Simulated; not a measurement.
Rb3LiPb4:
```cif
data_Li4Pb16Rb12
_chemical_formula_sum 'Rb12 Li4 Pb16'
_space_group_name_H-M_alt 'Cmcm'
_space_group_IT_number 63
_space_group_name_Hall '-C 2c 2'
_cell_length_a 7.27702
_cell_length_b 16.40837
_cell_length_c 10.64471
_cell_angle_alpha 90.000
_cell_angle_beta 90.000
_cell_angle_gamma 90.000
loop_
_atom_site_label
_atom_site_type_symbol
_atom_site_symmetry_multiplicity
_atom_site_Wyckoff_symbol
_atom_site_fract_x
_atom_site_fract_y
_atom_site_fract_z
_atom_site_occupancy
Rb1 Rb 4 c 0.00000 0.22186 0.25000 1
Rb2 Rb 8 f 0.00000 0.61307 0.04196 1
Li1 Li 4 a 0.00000 0.00000 0.00000 1
Pb1 Pb 8 g 0.21700 0.03350 0.75000 1
Pb2 Pb 8 f 0.00000 0.16737 0.60676 1
```
(The calculation used a cell of 16 atoms; values per cell refer to that cell.)

Relaxed at zero pressure with DFT-r²SCAN with PAW potentials.

### Question
The volume is lowered by 3 % and shape and atoms relax at that volume. What pressure results, and how do the axes share the change?

### Answer
0.5 GPa; a -1.1 %, b -1.0 %, c -1.0 %; the energy rises by 2 meV/atom.

### Question
The gap sampled on the k-mesh is 0.57 eV before. And after?

### Answer
0.60 eV.

### Question
Give the new structure.

### Answer

Space group Cmcm (No. 63); a = 7.1993 Å, b = 16.2472 Å, c = 10.5404 Å, α = β = γ = 90.00°

```csv
atom,site,symmetry,x,y,z
Rb,4c,m2m,0.0000,0.2221,0.2500
Rb,8f,m..,0.0000,0.6130,0.0423
Li,4a,2/m..,0.0000,0.0000,0.0000
Pb,8g,..m,0.2813,0.4670,0.2500
Pb,8f,m..,0.0000,0.1680,0.6057
```

The phase is kept; no other phase was compared at this pressure.

The workflow started from a Materials Project entry (that database holds measured and hypothetical structures alike); the Crystallography Open Database copy checked does not list it. Its standing as an ambient phase is unchecked. The cell was relaxed with r²SCAN under the symmetry of its start; its stability against distortions is not shown here. Spin–orbit coupling is left out wherever it is not named.

Potentials: the later of the program's two PAW sets.
